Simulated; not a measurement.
Relaxed candidate structures of SnS:

A. I4/mmm (No. 139), tI8; a = b = 3.978 Å, c = 12.132 Å, α = β = γ = 90.00°; Sn 4e (0.000, 0.000, 0.364); S 4e (0.000, 0.000, 0.149)

B. Fm-3m (No. 225), cF8, rock salt type; a = b = c = 5.6766 Å, α = β = γ = 90.00°; Sn 4a (0.000, 0.000, 0.000); S 4b (0.500, 0.500, 0.500)

C. Pnma (No. 62), oP8; a = 10.9116 Å, b = 3.9534 Å, c = 4.1121 Å, α = β = γ = 90.00°; Sn 4c (0.383, 0.250, 0.407); S 4c (0.145, 0.250, 0.476)

Question: Put the candidates in order of energy per atom, lowest first, for PBEsol-D3(BJ) (plane waves to 420 eV, PAW, scalar-relativistic).

Answer: C (reference), B (+50 meV/atom), A (+0.09 eV/atom)

Each run could gain symmetry but not lose that of its start, so entries can be saddle points. C has the GeS-type structure that SnS takes at room temperature, and B the rock salt type, known from thin films. A is a hypothetical cell, made by restacking the layers of C. Energies are at zero temperature and pressure, without zero-point motion. The runs use different k-meshes, so differences are rounded accordingly. No spin polarisation in the result.
